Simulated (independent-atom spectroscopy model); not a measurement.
**LiMnVP₂H₂O₁₀: X-ray fluorescence**

Material: LiMnVP₂H₂O₁₀, density 3.106 g/cm³ (from a DFT-relaxed cell). Calculated with the Sherman equation for a thick sample under monochromatic light: primary fluorescence only, ideal detector. Only a fixed set of main lines is modelled (Kα, Kβ; from Sc Lℓ, Lη, Lα, Lβ1-4,6,15, Lγ1-3; from Gd Mα and Mβ, which are rough), and Siegbahn partners within 80 eV are merged at their weighted mean. Lines under 1 keV or 0.3 % are left out.

Conditions: 20.216 keV photons, incidence 45°, take-off 45° from the surface.

```csv
energy (keV),assignment,relative intensity,depth (μm)
2.010,"P Kα1,2",1.0,2.9
4.950,"V Kα1,2",68.6,19
5.427,"V Kβ1,3",11.5,24
5.895,"Mn Kα1,2",100.0,16
6.490,"Mn Kβ1,3",17.0,20
```

The depth is the 1/e sampling depth of each line in this geometry.

No peak is listed for Li, H, O: its lines are not excited, lie outside the range or fall under the cut.
